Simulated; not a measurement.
Data:

TiSiB:
```cif
data_B4Si4Ti4
_chemical_formula_sum 'Si4 B4 Ti4'
_space_group_name_H-M_alt 'Cmcm'
_space_group_IT_number 63
_space_group_name_Hall '-C 2c 2'
_cell_length_a 3.27516
_cell_length_b 13.15238
_cell_length_c 3.05083
_cell_angle_alpha 90.000
_cell_angle_beta 90.000
_cell_angle_gamma 90.000
loop_
_space_group_symop_operation_xyz
  'x, y, z'
  '-x, -y, -z'
  '-x, -y, z+1/2'
  'x, y, -z+1/2'
  'x, -y, -z'
  '-x, y, z'
  '-x, y, -z+1/2'
  'x, -y, z+1/2'
  'x+1/2, y+1/2, z'
  '-x+1/2, -y+1/2, -z'
  '-x+1/2, -y+1/2, z+1/2'
  'x+1/2, y+1/2, -z+1/2'
  'x+1/2, -y+1/2, -z'
  '-x+1/2, y+1/2, z'
  '-x+1/2, y+1/2, -z+1/2'
  'x+1/2, -y+1/2, z+1/2'
loop_
_atom_site_label
_atom_site_type_symbol
_atom_site_symmetry_multiplicity
_atom_site_Wyckoff_symbol
_atom_site_fract_x
_atom_site_fract_y
_atom_site_fract_z
_atom_site_occupancy
Si1 Si 4 c 0.00000 0.70144 0.25000 1
B1 B 4 c 0.00000 0.53186 0.25000 1
Ti1 Ti 4 c 0.00000 0.09343 0.75000 1
```
(The calculation used a cell of 6 atoms; values per cell refer to that cell.)

This is the PBEsol-relaxed structure.

All from DFT-PBEsol with PAW potentials, unless another level is named. Predict the electronic character.

metallic (no gap).

Next, the formation energy from the elements (no fitted shifts)?

-0.76 eV/atom.

Predict the density of states at the Fermi level.

0.39 states/eV per atom (mean over ±0.08 eV).

The start of the workflow was typed in or built on a structure type; neither database checked (COD, Materials Project) lists it. Whether it is the stable phase at ambient conditions was not checked. The PBEsol relaxation kept the symmetry of its start; its stability against distortions is not shown here. The run is not spin-polarised. The references are the lowest solids computed at this level, not always the standard phases.

Potentials: the earlier of the program's two PAW sets. The files were generated under PBE; for other functionals the program regenerates the frozen cores, and for LDA and PBEsol the local potential too.
